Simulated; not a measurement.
FeTe2:
```
CELL_PARAMETERS angstrom
      5.17059     0.00000     0.00000
      0.00000     6.16083     0.00000
      0.00000     0.00000     3.83647
ATOMIC_POSITIONS crystal
  Fe 0.00000 0.00000 0.00000
  Fe 0.50000 0.50000 0.50000
  Te 0.22820 0.36058 0.00000
  Te 0.77180 0.63942 0.00000
  Te 0.72820 0.13942 0.50000
  Te 0.27180 0.86058 0.50000
```

Relaxed with PBEsol. Special points in fractions of this cell's reciprocal vectors: Γ (0.000, 0.000, 0.000); X (0.500, 0.000, 0.000); S (0.500, 0.500, 0.000); Y (0.000, 0.500, 0.000); Z (0.000, 0.000, 0.500); U (0.500, 0.000, 0.500); R (0.500, 0.500, 0.500); T (0.000, 0.500, 0.500).

Problem. List the band energies nearest the valence-band maximum at these points for PBEsol in a plane-wave PAW code.

Solution. In eV from the valence-band maximum; about four levels below and three above (degenerate sets whole), none deeper than 8.9 eV; points with the same levels are listed once.

| k | below | above |
|---|---|---|
| Γ | -1.19 -1.04 -0.68 -0.27 | 0.38 1.22 2.37 |
| X | -0.97 -0.97 -0.50 -0.50 | 1.07 1.07 1.73 1.73 |
| S | -1.25 -1.25 -1.08 -1.08 | 0.51 0.51 1.61 1.61 |
| Y | -1.05 -1.05 -0.70 -0.70 | 0.41 0.41 2.09 2.09 |
| Z | -1.03 -1.03 -0.97 -0.97 | 0.68 0.68 0.96 0.96 |
| U | -0.94 -0.94 -0.88 -0.88 | 0.43 0.43 1.32 1.32 |
| R | -0.93 -0.93 -0.85 -0.85 | 0.80 0.80 1.37 1.37 |
| T | -1.61 -1.61 -0.95 -0.95 | 0.02 0.02 1.24 1.24 |

Space group Pnnm. The workflow started from a Materials Project entry (that database holds measured and hypothetical structures alike); the Crystallography Open Database files this formula in space group No. 58, but the cells were not matched. Its standing as an ambient phase is unchecked. Symmetry was held in the PBEsol relaxation; whether a distortion lowers the energy is not shown. No spin polarisation was allowed. Scalar-relativistic: spin–orbit coupling is off unless named, which matters more the heavier the elements.

Potentials: the later of the program's two PAW sets.
